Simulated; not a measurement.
Si3Ru5, in the lowest of the structures calculated here: Pbam (No. 55), oP16; a = 5.205 Å, b = 9.770 Å, c = 4.012 Å, α = β = γ = 90.00°; Si 2a (0.000, 0.000, 0.000); Si 4h (0.133, 0.364, 0.500); Ru 2c (0.000, 0.500, 0.000); Ru 4g (0.343, 0.273, 0.000); Ru 4h (0.166, 0.110, 0.500). These are PBEsol (plane waves to 420 eV, PAW, scalar-relativistic) values and carry that method's errors. Element references, the lowest calculated here: Ru (P6₃/mmc), Si (Fd-3m).

Task: Estimate the formation energy of this Pbam form of Si3Ru5 from the elements that PBEsol returns for this input.

Result: -0.49 eV/atom.

Static energies, no anion corrections, no zero-point energy. Values are rounded to 0.01 eV/atom. The compounds carry no spin polarisation.
